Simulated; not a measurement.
PaIr3 (AuCu3-type structure)

The computed numbers are results of PBEsol, scalar-relativistic (collinear spin) in a plane-wave PAW code at 420 eV, Γ-centred 8×8×8 mesh, 0.05 eV Gaussian smearing. The datasets are the program's generated set soft_2.

```
CELL_PARAMETERS angstrom
4.03747 0.00000 0.00000
0.00000 4.03747 0.00000
0.00000 0.00000 4.03747
ATOMIC_POSITIONS crystal
Pa 0.00000 0.00000 0.00000
Ir 0.00000 0.50000 0.50000
Ir 0.50000 0.50000 0.00000
Ir 0.50000 0.00000 0.50000
```

The start was a prototype's sites filled with these elements; the Crystallography Open Database holds the compound in this structure.

Magnetic state: non-magnetic, site spin moments none.

Cell and atoms are those of this level's equilibrium.

The cell has space group Pm-3m (read at 0.01 Å). In it the stress is 0.00, 0.00, 0.00, 0.00, 0.00, 0.00 GPa and the largest force component 0.000 eV/Å. Each change below starts from this cell, without further relaxation. Stress is in GPa, positive in compression, in the order xx, yy, zz, yz, xz, xy; energies are counted from the cell above and are free energies with the smearing's entropy, which match forces and stress in a metal.

Problem. One atom was moved along a Cartesian axis, and these forces appeared. Which atom, and about how far?
```tsv
atom	Fx (eV/Å)	Fy	Fz
Pa1	0.000	-2.832	0.000
Ir2	0.000	1.296	0.000
Ir3	0.000	1.296	0.000
Ir4	0.000	0.239	0.000
```

Solution. Atom 1 (Pa) is moved by 0.20 Å along y; the energy changes by 276.2 meV per cell.

Problem. A single strain component, atoms carried along, gave the stress 0.17, -0.02, 0.17, 0.00, 3.12, 0.00. Which component, and about how large?

Solution. An engineering strain of -2 % in xz; the energy changes by 12.8 meV per cell.

No spin–orbit coupling, a notable omission for heavy elements. The starting moments died out; a magnetic state reached from other starts isn't excluded.

Run times: 3 timed runs behind this (inputs of 4 atoms) took 20 to 25 s of wall time each, on 4 threads (processor not recorded). The program was a development build.
